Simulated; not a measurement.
VO₂ (rutile, P4_2/mnm), DFT-PBE with PAW potentials, all energies at zero smearing, with the estimated change up to a 700 eV cutoff added, with one set of potentials and settings (totals compare only within such a set). Cell of 6 atoms (2 V, 4 O): -8098.782 eV.

```csv
element,reference phase,E (eV/atom)
V,"Im-3m, 1 atoms in the cell",-2912.4140
O,"C2/m, 4 atoms in the cell, spin-polarised",-565.0000
```

Formation energy per atom, worked out: (-8098.782 − 2×(-2912.4140) − 4×(-565.0000))/6 = -2.326 eV/atom (-224 kJ per mol of atoms), at 0 K, without zero-point energy or fitted corrections.

This is a known high-temperature phase of the composition, computed here at zero pressure and temperature. The PBE relaxation kept the symmetry of its start; its stability against distortions is not shown here. Magnetic state: ferromagnetic, chosen from 5 collinear starts compared on coarse meshes (ties went to the first, and starts can fall back to one state), not a proven ground state. No Hubbard U is applied. The references are the lowest solids computed at this level, not always the standard phases (solids in place of the gases).

Potentials: the later of the program's two PAW sets.
